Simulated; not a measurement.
Input:

SnS$_{2}$:
```cif
data_S2Sn
_chemical_formula_sum 'Sn1 S2'
_space_group_name_H-M_alt 'P 1'
_space_group_IT_number 1
_cell_length_a 3.63224
_cell_length_b 3.63224
_cell_length_c 5.70059
_cell_angle_alpha 90.000
_cell_angle_beta 90.000
_cell_angle_gamma 120.000
loop_
_space_group_symop_operation_xyz
  'x, y, z'
loop_
_atom_site_label
_atom_site_type_symbol
_atom_site_fract_x
_atom_site_fract_y
_atom_site_fract_z
_atom_site_occupancy
Sn1 Sn 0.00000 0.00000 0.00000 1
S1 S 0.33333 0.66667 0.25735 1
S2 S 0.66667 0.33333 0.74265 1
```

This is the LDA-relaxed structure.

Task: All from the unnamed program at the LDA level (PAW), unless another level is named. Predict the electronic dielectric constant ε∞ (DFPT).

Result: 9.43 (xx = yy), 7.88 (zz).

Task: Give the Bader charges.

Result: Sn +1.45, S -0.73 e.

Task: What about the Born charges (a third of the trace)?

Result: Sn +3.99, S -1.99 e.

Space group P-3m1 (CdI2 type). The LDA relaxation kept the symmetry of its start. A crystal of weakly bound layers computed without a dispersion correction: the cell and the soft elastic constants depend strongly on that. Spin–orbit coupling is left out wherever it is not named.

Potentials: the later of the program's two PAW sets.
